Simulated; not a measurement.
Input file for the program:

Input:
```yaml
crystal:
  lattice:
    - [2.1471310829, 1.2396467087, 3.6558448565]
    - [-2.1471310829, 1.2396467087, 3.6558448565]
    - [0.0, -2.4792934174, 3.6558448565]
  atoms:
    - { symbol: Sb, position: [0.2641537912, 0.2641537912, 0.2641537912] }
    - { symbol: Sb, position: [0.7358462088, 0.7358462088, 0.7358462088] }
kpoints:
  mp_grid: { grid: [20, 20, 20] }
hamiltonian:
  xc: lda
  pseudopotentials: { paw: { folder: ./paw }, kind: paw }
scf:
  occupations: { method: fermi_dirac, width: 0.1 }
elastic: { mode: relaxed_ion, stencil: two_point, amplitude: 0.005, f_tol: 0.0005 }
```

Output (shortened):

```
Pseudopotential: Sb, paw, valence charge 15
Functional definition: SPW92
Crystal: 2 atoms, lattice volume = 58.384 Å³
Basis set: ecut = 420 eV, 1153 PW (Γ)
Bands: 19, of which v1, the nominal top of the filled ones, is band 15 counted from 1 (14 counted from 0)
Symmetry: 12 space group operations
Space group: R-3m (ITA 166), of the structure as read, at distance tolerance 3.9e-5 Å
k-points: 781 of 8000
the search or the solves at the SCF's close seem to have found levels that the self-consistency loop had missed (the run counts 1) …
SCF 1 converged in 13 iterations: F = -12671.770269 eV  dr2 = 1.56e-14
relax step   1: F+E_penalty+E_count = -12671.77026905 eV  Δ(F+E_penalty+E_count) = +0.000e0 eV  max|allowed force component| = 3.568e-2 eV/Å  Δτ_max = 0.0000 Å  (13 SCF iters, accepted)
Crystal: 2 atoms, lattice volume = 58.384 Å³
SCF 2 converged in 13 iterations: F = -12671.770402 eV  dr2 = 1.11e-14
relax step   2: F+E_penalty+E_count = -12671.77040205 eV  Δ(F+E_penalty+E_count) = -1.330e-4 eV  max|allowed force component| = 1.379e-2 eV/Å  Δτ_max = 0.0062 Å  (13 SCF iters, accepted)
Crystal: 2 atoms, lattice volume = 58.384 Å³
SCF 3 converged in 9 iterations: F = -12671.770427 eV  dr2 = 8.04e-14
relax step   3: F+E_penalty+E_count = -12671.77042652 eV  Δ(F+E_penalty+E_count) = -2.446e-5 eV  max|allowed force component| = 2.974e-4 eV/Å  Δτ_max = 0.0017 Å  (9 SCF iters, accepted)
Crystal: 2 atoms, lattice volume = 58.384 Å³
SCF 4 converged in 10 iterations: F = -12671.770427 eV  dr2 = 3.98e-16
Crystal: 2 atoms, lattice volume = 58.092 Å³
Basis set: ecut = 420 eV, 1141 PW (Γ)
Symmetry: 4 space group operations
k-points: 2112 of 8000
SCF 5 converged in 12 iterations: F = -12671.770147 eV  dr2 = 4.92e-14
relax step   1: F+E_penalty+E_count = -12671.77014733 eV  Δ(F+E_penalty+E_count) = +0.000e0 eV  max|allowed force component| = 1.921e-2 eV/Å  Δτ_max = 0.0000 Å  (12 SCF iters, accepted)
Crystal: 2 atoms, lattice volume = 58.092 Å³
SCF 6 converged in 10 iterations: F = -12671.770199 eV  dr2 = 1.14e-14
relax step   2: F+E_penalty+E_count = -12671.77019928 eV  Δ(F+E_penalty+E_count) = -5.195e-5 eV  max|allowed force component| = 3.071e-3 eV/Å  Δτ_max = 0.0026 Å  (10 SCF iters, accepted)
Crystal: 2 atoms, lattice volume = 58.092 Å³
SCF 7 converged in 7 iterations: F = -12671.770201 eV  dr2 = 3.08e-14
relax step   3: F+E_penalty+E_count = -12671.77020121 eV  Δ(F+E_penalty+E_count) = -1.936e-6 eV  max|allowed force component| = 1.819e-3 eV/Å  Δτ_max = 0.0004 Å  (7 SCF iters, accepted)
Crystal: 2 atoms, lattice volume = 58.092 Å³
SCF 8 converged in 8 iterations: F = -12671.770202 eV  dr2 = 2.25e-14
relax step   4: F+E_penalty+E_count = -12671.77020229 eV  Δ(F+E_penalty+E_count) = -1.078e-6 eV  max|allowed force component| = 5.101e-5 eV/Å  Δτ_max = 0.0006 Å  (8 SCF iters, accepted)
Crystal: 2 atoms, lattice volume = 58.092 Å³
SCF 9 converged in 2 iterations: F = -12671.770202 eV  dr2 = 7.05e-15
Crystal: 2 atoms, lattice volume = 58.676 Å³
Basis set: ecut = 420 eV, 1157 PW (Γ)
SCF 10 converged in 12 iterations: F = -12671.769703 eV  dr2 = 2.06e-14
relax step   1: F+E_penalty+E_count = -12671.76970341 eV  Δ(F+E_penalty+E_count) = +0.000e0 eV  max|allowed force component| = 1.900e-2 eV/Å  Δτ_max = 0.0000 Å  (12 SCF iters, accepted)
Crystal: 2 atoms, lattice volume = 58.676 Å³
SCF 11 converged in 10 iterations: F = -12671.769759 eV  dr2 = 1.45e-14
relax step   2: F+E_penalty+E_count = -12671.76975892 eV  Δ(F+E_penalty+E_count) = -5.552e-5 eV  max|allowed force component| = 8.402e-4 eV/Å  Δτ_max = 0.0028 Å  (10 SCF iters, accepted)
Crystal: 2 atoms, lattice volume = 58.676 Å³
SCF 12 converged in 7 iterations: F = -12671.769759 eV  dr2 = 2.99e-14
relax step   3: F+E_penalty+E_count = -12671.76975902 eV  Δ(F+E_penalty+E_count) = -9.544e-8 eV  max|allowed force component| = 1.439e-5 eV/Å  Δτ_max = 0.0001 Å  (7 SCF iters, accepted)
Crystal: 2 atoms, lattice volume = 58.676 Å³
SCF 13 converged in 2 iterations: F = -12671.769759 eV  dr2 = 1.36e-14
Crystal: 2 atoms, lattice volume = 58.092 Å³
Basis set: ecut = 420 eV, 1135 PW (Γ)
SCF 14 converged in 12 iterations: F = -12671.770354 eV  dr2 = 3.88e-14
relax step   1: F+E_penalty+E_count = -12671.77035384 eV  Δ(F+E_penalty+E_count) = +0.000e0 eV  max|allowed force component| = 2.876e-2 eV/Å  Δτ_max = 0.0000 Å  (12 SCF iters, accepted)
Crystal: 2 atoms, lattice volume = 58.092 Å³
SCF 15 converged in 10 iterations: F = -12671.770459 eV  dr2 = 2.33e-14
relax step   2: F+E_penalty+E_count = -12671.77045853 eV  Δ(F+E_penalty+E_count) = -1.047e-4 eV  max|allowed force component| = 2.367e-4 eV/Å  Δτ_max = 0.0037 Å  (10 SCF iters, accepted)
Crystal: 2 atoms, lattice volume = 58.092 Å³
SCF 16 converged in 2 iterations: F = -12671.770459 eV  dr2 = 1.23e-14
Crystal: 2 atoms, lattice volume = 58.676 Å³
SCF 17 converged in 12 iterations: F = -12671.769799 eV  dr2 = 2.87e-14
relax step   1: F+E_penalty+E_count = -12671.76979945 eV  Δ(F+E_penalty+E_count) = +0.000e0 eV  max|allowed force component| = 2.933e-2 eV/Å  Δτ_max = 0.0000 Å  (12 SCF iters, accepted)
Crystal: 2 atoms, lattice volume = 58.676 Å³
SCF 18 converged in 10 iterations: F = -12671.769910 eV  dr2 = 2.50e-14
relax step   2: F+E_penalty+E_count = -12671.76990967 eV  Δ(F+E_penalty+E_count) = -1.102e-4 eV  max|allowed force component| = 1.423e-6 eV/Å  Δτ_max = 0.0037 Å  (10 SCF iters, accepted)
Crystal: 2 atoms, lattice volume = 58.676 Å³
SCF 19 converged in 2 iterations: F = -12671.769910 eV  dr2 = 1.30e-14
Crystal: 2 atoms, lattice volume = 58.384 Å³
Basis set: ecut = 420 eV, 1151 PW (Γ)
SCF 20 converged in 10 iterations: F = -12671.770145 eV  dr2 = 9.58e-14
relax step   1: F+E_penalty+E_count = -12671.77014475 eV  Δ(F+E_penalty+E_count) = +0.000e0 eV  max|allowed force component| = 1.790e-2 eV/Å  Δτ_max = 0.0000 Å  (10 SCF iters, accepted)
Crystal: 2 atoms, lattice volume = 58.384 Å³
SCF 21 converged in 9 iterations: F = -12671.770206 eV  dr2 = 7.49e-15
relax step   2: F+E_penalty+E_count = -12671.77020608 eV  Δ(F+E_penalty+E_count) = -6.133e-5 eV  max|allowed force component| = 1.094e-2 eV/Å  Δτ_max = 0.0021 Å  (9 SCF iters, accepted)
Crystal: 2 atoms, lattice volume = 58.384 Å³
SCF 22 converged in 9 iterations: F = -12671.770243 eV  dr2 = 5.09e-14
relax step   3: F+E_penalty+E_count = -12671.77024307 eV  Δ(F+E_penalty+E_count) = -3.700e-5 eV  max|allowed force component| = 1.967e-3 eV/Å  Δτ_max = 0.0035 Å  (9 SCF iters, accepted)
Crystal: 2 atoms, lattice volume = 58.384 Å³
SCF 23 converged in 8 iterations: F = -12671.770244 eV  dr2 = 1.70e-14
relax step   4: F+E_penalty+E_count = -12671.77024357 eV  Δ(F+E_penalty+E_count) = -4.922e-7 eV  max|allowed force component| = 2.739e-5 eV/Å  Δτ_max = 0.0003 Å  (8 SCF iters, accepted)
Crystal: 2 atoms, lattice volume = 58.384 Å³
SCF 24 converged in 2 iterations: F = -12671.770244 eV  dr2 = 7.20e-15
Crystal: 2 atoms, lattice volume = 58.384 Å³
Basis set: ecut = 420 eV, 1149 PW (Γ)
SCF 25 converged in 10 iterations: F = -12671.770147 eV  dr2 = 9.71e-14
relax step   1: F+E_penalty+E_count = -12671.77014680 eV  Δ(F+E_penalty+E_count) = +0.000e0 eV  max|allowed force component| = 1.784e-2 eV/Å  Δτ_max = 0.0000 Å  (10 SCF iters, accepted)
Crystal: 2 atoms, lattice volume = 58.384 Å³
SCF 26 converged in 9 iterations: F = -12671.770245 eV  dr2 = 6.23e-14
relax step   2: F+E_penalty+E_count = -12671.77024490 eV  Δ(F+E_penalty+E_count) = -9.810e-5 eV  max|allowed force component| = 7.307e-4 eV/Å  Δτ_max = 0.0056 Å  (9 SCF iters, accepted)
Crystal: 2 atoms, lattice volume = 58.384 Å³
SCF 27 converged in 7 iterations: F = -12671.770245 eV  dr2 = 3.40e-14
relax step   3: F+E_penalty+E_count = -12671.77024504 eV  Δ(F+E_penalty+E_count) = -1.425e-7 eV  max|allowed force component| = 3.006e-5 eV/Å  Δτ_max = 0.0002 Å  (7 SCF iters, accepted)
Crystal: 2 atoms, lattice volume = 58.384 Å³
SCF 28 converged in 2 iterations: F = -12671.770245 eV  dr2 = 1.59e-14
SCF converged after 10 iterations
Stability not checked: this state was not tested for a lower state beside it, because too few of the mixer's solves of this state at the end of the SCF gave a …
Free energy (F): -12671.770427 eV
Harris-Foulkes:  -12671.770427 eV  (|F-HF|=5.46e-12)
Internal energy: -12671.757377 eV  (E = F + TS)
E sigma→0 (E₀):  -12671.763902 eV
Entropy (-TS):   -0.013050 eV (-6.525 meV/atom)
Fermi energy:    10.379497 eV
--- Per-component energies (eV) ---
  E_band       = -325.202422
  E_kinetic    = 328.755976
  E_local      = -3114.628797  (includes V_loc(G=0)·N_el)
  E_nonlocal   = 787.593924
  E_hartree    = 1287.477626
  E_xc         = -198.040581
  E_vxc        = -183.666207  (∫ρ·V_xc dr)
  E_paw        = -8789.645311  (= ΣΔE_a)
  E_vpaw       = -718.212820  (= ΣTr[D̂ρ^β])
  E_aug_tail   = 0.000250  (compensation charges beyond the density's cutoff)
  E_ewald      = -2974.388085
  E_core_change = 1.117622  (= ΣΔE_core)
  E_smearing   = -0.013050  (= −TS)
  E_closure    = 0.000000  (closes the sum)
  Σ components = -12671.770427   (vs F -12671.770427, Δ=0.00e0)
--- Forces (eV/Å), atoms counted from 1 ---
  atom   1  Sb     0.00000000     0.00000000     0.00029744
  atom   2  Sb     0.00000000     0.00000000    -0.00029744
  max |Σ_I F_I| component: 1.16e-18 eV/Å
--- Stress (GPa, compression-positive) ---
       -0.124047       0.000000       0.000000
        0.000000      -0.124047       0.000000
        0.000000       0.000000      -0.153763
  P = ⅓ Tr σ = -0.1340 GPa (-1.340 kbar)
--- Band table (eV; the first three rows and the last of 781) ---
  k-point 0: bands = ["-18.8690", "-18.8690", "-18.7714", "-18.7714", "-18.7527", "-18.6513", "-18.6513", "-18.6474", "-18.5669", "-18.5669", "-2.4673", "5.6981", "8.4587", "8.6213", "8.6213", "12.8514", "13.3133", "13.3133", "15.5214"]
  k-point 1: bands = ["-18.8677", "-18.8674", "-18.7708", "-18.7705", "-18.7520", "-18.6520", "-18.6518", "-18.6481", "-18.5685", "-18.5682", "-2.4391", "5.5505", "8.4734", "8.6184", "8.6912", "12.8179", "13.2261", "13.2272", "15.3781"]
  k-point 2: bands = ["-18.8639", "-18.8626", "-18.7691", "-18.7680", "-18.7499", "-18.6541", "-18.6535", "-18.6500", "-18.5734", "-18.5723", "-2.3545", "5.1620", "8.4890", "8.6110", "8.8793", "12.6976", "12.9857", "12.9909", "15.1377"]
  k-point 780: bands = ["-18.8014", "-18.8014", "-18.7455", "-18.7455", "-18.7243", "-18.6737", "-18.6712", "-18.6712", "-18.6396", "-18.6396", "-0.6642", "1.1544", "9.2110", "9.2110", "10.0061", "10.3930", "10.3930", "11.3854", "17.8583"]
--- Elastic constants: 3 strain directions × 2 members + reference (group order 12) ---
  dense FFT box of the reference and of every strained cell: 30×30×30
  strains applied: 11, 33, 23; error gains …
  reference relaxed by the batch: 3 steps …
  largest displacement 4.5e-3 Å; the constants are those of the deck's cell at these positions:
  atoms:
    - { symbol: Sb, position: [0.26374507956799587, 0.26374507956799587, 0.26374507956799587] }
    - { symbol: Sb, position: [0.7362549204320041, 0.7362549204320041, 0.7362549204320041] }
  C = ∂σ_k/∂η_j (tension-positive GPa; Voigt order 11 22 33 23 13 12):
        97.945     29.654     29.536    -22.803      0.000      0.000
        29.654     97.945     29.536     22.803      0.000      0.000
        29.507     29.507     53.318      0.000      0.000      0.000
       -22.788     22.788      0.000     40.181      0.000      0.000
         0.000      0.000      0.000      0.000     40.181    -22.788
         0.000      0.000      0.000      0.000    -22.803     34.146
  reference stress σ⁰ (GPa):      0.124      0.124      0.154      0.000      0.000      0.000
  moduli (Voigt/Reuss/Hill, GPa): K = 47.40/43.57/45.48   G = 33.60/21.68/27.64   E = 68.96   ν = 0.247
  mechanically stable: yes (min eigenvalue of sym C = 14.17 GPa)
  strain η (Voigt 11):  stress-route row diagonal C_11 = 97.95 GPa, energy-path curvature d²(F+E_count+ΔE)/dδ²/Ω₀ = 97.96 GPa
         δ    σ_11 (GPa)             F (eV)   n_scf  n_hpsi   n_pw
    -5.000e-3      -0.3712      -12671.7702023       2  397432   1151   relax 4 steps, max|allowed force component| 5.10e-5 eV/Å
     5.000e-3       0.6082      -12671.7697590       2  398012   1163   relax 3 steps, max|allowed force component| 1.44e-5 eV/Å
  strain η (Voigt 33):  stress-route row diagonal C_33 = 53.32 GPa, energy-path curvature d²(F+E_count+ΔE)/dδ²/Ω₀ = 53.32 GPa
         δ    σ_33 (GPa)             F (eV)   n_scf  n_hpsi   n_pw
    -5.000e-3      -0.1199      -12671.7704585       2  146496   1149   relax 2 steps, max|allowed force component| 2.37e-4 eV/Å
     5.000e-3       0.4133      -12671.7699097       2  147029   1165   relax 2 steps, max|allowed force component| 1.42e-6 eV/Å
  strain η (Voigt 23):  stress-route row diagonal C_44 = 40.18 GPa, energy-path curvature d²(F+E_count+ΔE)/dδ²/Ω₀ = 40.12 GPa
         δ    σ_23 (GPa)             F (eV)   n_scf  n_hpsi   n_pw
    -5.000e-3      -0.2018      -12671.7702436       2  397520   1155   relax 4 steps, max|allowed force component| 2.74e-5 eV/Å
     5.000e-3       0.2000      -12671.7702450       2  397387   1156   relax 3 steps, max|allowed force component| 3.01e-5 eV/Å
```

Cost: very roughly 18 core-minutes on shared cores.

Symmetry was held in the LDA relaxation. As this level gives no gap, shear constants depend on the k-mesh and smearing (Fermi–Dirac, 0.1 eV here). Scalar-relativistic: spin–orbit coupling is off unless named, which matters more the heavier the elements.

Potentials: the earlier of the program's two PAW sets. The files were generated under PBE; for other functionals the program regenerates the frozen cores, and for LDA and PBEsol the local potential too.

The program is a plane-wave DFT code.
